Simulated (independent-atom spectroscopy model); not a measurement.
Calculated: angle-resolved photoelectron peak ratio of a uniform film on a substrate, with effective attenuation lengths from TPP-2M inelastic mean free paths (nominal band gaps) corrected for elastic scattering by the single-scattering albedo, Dirac-Hartree-Slater cross sections, magic-angle geometry in the dipole approximation. Angles are from the surface normal. Film Hf (12.73 g/cm³) on Al₂O₃ (3.95 g/cm³), photon energy 5414.7 eV, peaks Hf 3d5/2 (film) and Al 1s (substrate).

Attenuation lengths: 4.70 nm for the film peak in the film, 4.82 nm for the substrate peak in the film and 6.94 nm in the substrate.

Q: The model is R = R∞·[1 − exp(−d/(L_f cos θ))]/exp(−d/(L_s cos θ)), with L_f and L_s the lengths of the film and substrate peaks in the film, and R∞ = 2.645 the ratio of the two bulk signals. How thick is the film?

```
emission angle (°)  film/substrate ratio
                 0                 0.986
                10                  1.00
                20                  1.06
                30                  1.17
                40                  1.35
                45                  1.49
                50                  1.68
                55                  1.94
```

A: d = 1.5 nm. At normal emission 1 − exp(−d/L_f) = 0.273 and exp(−d/L_s) = 0.733, which gives R ≈ 0.986.
